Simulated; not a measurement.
# Migration: a Sn vacancy in rutile SnO2, 71 atoms, charge −4

All numbers below come from DFT, PBEsol, PAW, plane waves.

Command:

```sh
dft run in.yaml --threads 4 --pin off --max-ram 42750MiB --runs-dir r --events-out ev --progress --plain --backend cuda --devices 0, --max-vram 37GiB
```

The input less its lattice and atoms:

```yaml
crystal:
  symmetry: { detect: false }
kpoints:
  mp_grid: { grid: [1, 1, 1], shift: [0.25, 0.25, 0.25] }
hamiltonian:
  xc: pbesol
total_charge: -4
scf:
  occupations: { method: fermi_dirac, width: 0.01 }
neb:
  images: 5
  f_tol: 0.06
  max_iterations: 90
  relax_end_points: true
```

First end, relaxed:

```xyz
71
Lattice="9.5381 0.0000 0.0000 0.0000 9.5381 0.0000 0.0000 0.0000 9.6363" Properties=species:S:1:pos:R:3 pbc="T T T"
Sn    9.5380    0.0040    0.0083
Sn    9.5380    0.0040    3.2126
Sn    9.5377    0.0038    6.4169
Sn    9.5381    4.7732    9.6335
Sn    9.5380    4.7731    3.2126
Sn    9.5379    4.7731    6.4280
Sn    4.7690    0.0041    9.6335
Sn    4.7689    0.0041    3.2126
Sn    4.7689    0.0039    6.4280
Sn    4.7695    4.7737    0.0845
Sn    4.7681    4.7721    6.3407
Sn    2.4297    2.4339    1.6456
Sn    2.4291    2.4333    4.7814
Sn    2.3770    2.3811    8.0317
Sn    2.4173    7.1252    1.5996
Sn    2.4167    7.1247    4.8257
Sn    2.4065    7.1356    8.0308
Sn    7.1210    2.4214    1.5996
Sn    7.1205    2.4208    4.8257
Sn    7.1314    2.4106    8.0308
Sn    7.1087    7.1129    1.6439
Sn    7.1081    7.1123    4.7795
Sn    7.1605    7.1646    8.0299
O     1.4643    1.4682    0.0201
O     1.4263    1.4302    3.2130
O     1.4639    1.4679    6.4068
O     1.3774    6.2900    9.6045
O     1.3998    6.2799    3.2125
O     1.3752    6.2917    6.4575
O     6.2862    1.3811    9.6045
O     6.2760    1.4036    3.2125
O     6.2879    1.3790    6.4575
O     6.2497    6.2533    9.6167
O     6.2636    6.2671    3.2110
O     6.2488    6.2524    6.4428
O     3.2888    3.2934    9.6184
O     3.2742    3.2786    3.2142
O     3.2879    3.2925    6.4451
O     3.2503    8.1668    9.6041
O     3.2620    8.1423    3.2127
O     3.2519    8.1647    6.4569
O     8.1623    3.2547    9.6042
O     8.1379    3.2663    3.2127
O     8.1602    3.2564    6.4569
O     8.0737    8.0781    0.0183
O     8.1114    8.1159    3.2122
O     8.0733    8.0777    6.4052
O     0.9181    3.8608    1.5953
O     0.9171    3.8602    4.8304
O     0.9512    3.8744    8.0308
O     0.9349    8.6065    1.5939
O     0.9352    8.6068    4.8313
O     0.9184    8.6235    8.0308
O     5.7531    3.7913    1.4783
O     5.7489    3.7872    4.9469
O     5.6840    3.8576    8.0307
O     5.6815    8.6244    1.5949
O     5.6809    8.6235    4.8299
O     5.6672    8.5901    8.0307
O     3.8568    0.9225    1.5952
O     3.8562    0.9215    4.8304
O     3.8705    0.9557    8.0308
O     3.7880    5.7580    1.4783
O     3.7837    5.7538    4.9470
O     3.8538    5.6884    8.0308
O     8.6026    0.9393    1.5939
O     8.6029    0.9396    4.8313
O     8.6196    0.9229    8.0307
O     8.6206    5.6859    1.5949
O     8.6197    5.6853    4.8299
O     8.5864    5.6716    8.0308
```

The last end differs by the jump below and was relaxed too.

Atom 21 (Sn) jumps. The converged band:

```
image  path length (Å)  energy (eV)  x of the mover (Å)  y (Å)  z (Å)
    0             0.00        0.000               7.109  7.113  1.644
    1             0.83        0.564               6.761  6.755  1.732
    2             1.66        1.057               6.310  6.216  1.811
    3             2.50        1.817               6.186  5.707  2.028
    4             3.33        2.757               5.888  5.253  2.512
    5             4.34        1.083               5.176  4.971  2.994
    6             5.36        0.014               4.801  4.805  3.220
```

Highest image (4):

```
Sn O
1.0
     9.53809    0.00000    0.00000
     0.00000    9.53809    0.00000
     0.00000    0.00000    9.63630
Sn O
23 48
Cartesian
  0.0150 9.4671 9.6350
  0.0312 9.4633 3.2303
  0.0198 0.0451 6.4363
  9.4010 4.8339 0.0883
  9.5158 4.7913 3.2253
  9.5141 4.7715 6.4553
  4.7637 9.5121 0.0532
  4.8266 9.4670 3.1959
  4.7261 0.0422 6.4482
  4.6954 4.7668 9.4422
  4.8222 4.8332 6.1909
  2.3692 2.3977 1.6293
  2.4325 2.4432 4.7490
  2.3563 2.4131 8.0067
  2.4773 7.0976 1.6313
  2.3944 7.1239 4.8447
  2.3579 7.1428 8.0303
  7.2099 2.2488 1.5684
  7.1261 2.4047 4.7878
  7.1484 2.4003 8.0018
  5.8883 5.2532 2.5122
  7.2817 7.3242 4.9126
  7.1095 7.1534 8.2218
  1.4313 1.4925 9.6319
  1.3706 1.4601 3.2236
  1.4616 1.5294 6.3865
  1.4322 6.2163 0.0426
  1.4047 6.2750 3.1941
  1.3210 6.3170 6.4619
  6.2322 1.4469 9.5799
  6.2381 1.4495 3.1894
  6.1805 1.5271 6.4128
  6.1716 6.0788 0.0356
  5.8791 6.7336 3.6311
  6.2560 6.3192 6.4829
  3.2888 3.3147 9.5973
  3.2610 3.2998 3.1635
  3.3814 3.2705 6.3906
  3.3220 8.0106 9.6183
  3.2972 8.0745 3.2427
  3.3280 8.0742 6.4503
  8.1079 3.2380 9.6134
  8.0939 3.2457 3.1757
  8.0873 3.2988 6.4108
  8.2169 8.0348 9.5796
  8.2270 8.0657 3.3550
  8.1512 8.1000 6.5728
  0.9129 3.8935 1.5949
  0.8999 3.8736 4.8346
  0.9140 3.8928 8.0662
  1.0481 8.6267 1.5981
  1.0268 8.6637 4.8891
  1.0606 8.7242 8.0111
  5.7205 3.6727 1.3952
  5.8640 4.0142 4.5881
  5.6686 3.8391 7.8715
  5.6634 8.6504 1.5930
  5.7969 8.8079 4.9182
  5.6715 8.6468 8.0500
  3.7857 0.9280 1.6062
  3.8257 0.8959 4.7892
  3.8154 0.9319 8.0677
  4.0005 5.6628 1.5664
  3.6426 5.6203 4.8428
  3.7534 5.6569 7.8871
  8.6742 0.8835 1.5985
  8.6068 0.9515 4.8511
  8.6538 0.9838 8.0256
  8.3014 5.4776 1.7501
  8.5537 5.6558 4.8522
  8.5440 5.6352 8.0626
```

What are the barriers forward and back?

2.757 eV forward and 2.743 eV back, at the single k point (¼, ¼, ¼) without its symmetry partners and without charge corrections. The one k point singles out an axis, so the ends can be distorted along it and jumps that symmetry makes equal can differ. 

Time: 110 s of wall time on one NVIDIA H100 with 4 processor threads, on a host shared with other runs; peak host memory 2 GiB.
